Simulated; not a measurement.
Given:

MgSnN$_{2}$:
```
MgSnN2
1.0
    5.91213     0.00000     0.00000
    0.00000     6.88469     0.00000
    0.00000     0.00000     5.47697
Mg Sn N
4 4 8
Direct
  0.58322   0.87548   0.99290
  0.41678   0.12452   0.49290
  0.91678   0.37548   0.49290
  0.08322   0.62452   0.99290
  0.58321   0.37426   0.99573
  0.41679   0.62574   0.49573
  0.91679   0.87426   0.49573
  0.08321   0.12574   0.99573
  0.57863   0.37779   0.37515
  0.42137   0.62221   0.87515
  0.92137   0.87779   0.87515
  0.07863   0.12221   0.37515
  0.58510   0.87257   0.37722
  0.41490   0.12743   0.87722
  0.91490   0.37257   0.87722
  0.08510   0.62743   0.37722
```

This is the PBEsol-relaxed structure.

All from PBEsol in a plane-wave PAW code, unless another level is named. Predict the formation energy from the elements (no fitted shifts).

-0.43 eV/atom.

What about the band gap?

1.12 eV (direct).

And the valence-band maximum?

at Γ.

Space group Pna2_1. The PBEsol relaxation kept the symmetry of its start. The references are the lowest solids computed at this level, not always the standard phases (solids in place of the gases). Spin–orbit coupling is left out wherever it is not named.

Potentials: the later of the program's two PAW sets.
